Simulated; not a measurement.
Input:

MgO:
```cif
data_MgO
_chemical_formula_sum 'O1 Mg1'
_space_group_name_H-M_alt 'P 1'
_space_group_IT_number 1
_cell_length_a 2.97283
_cell_length_b 2.97283
_cell_length_c 2.97283
_cell_angle_alpha 60.000
_cell_angle_beta 60.000
_cell_angle_gamma 60.000
loop_
_space_group_symop_operation_xyz
  'x, y, z'
loop_
_atom_site_label
_atom_site_type_symbol
_atom_site_fract_x
_atom_site_fract_y
_atom_site_fract_z
_atom_site_occupancy
O1 O 0.00000 0.00000 0.00000 1
Mg1 Mg 0.50000 0.50000 0.50000 1
```

This is the r²SCAN-relaxed structure.

Question: All from plane-wave PAW r²SCAN, unless another level is named. Estimate the Born charges (a third of the trace).

Answer: O -1.98, Mg +1.98 e.

Question: Give the Bader charges.

Answer: O -1.74, Mg +1.74 e.

Question: And the static dielectric constant ε0 (ions relaxed, cell fixed)?

Answer: 9.75.

Question: Give the electronic dielectric constant ε∞ (DFPT).

Answer: 3.00.

Space group Fm-3m (rock salt). The cell was relaxed with r²SCAN under the symmetry of its start; phonons on a q-mesh show no instability.

Potentials: the later of the program's two PAW sets.
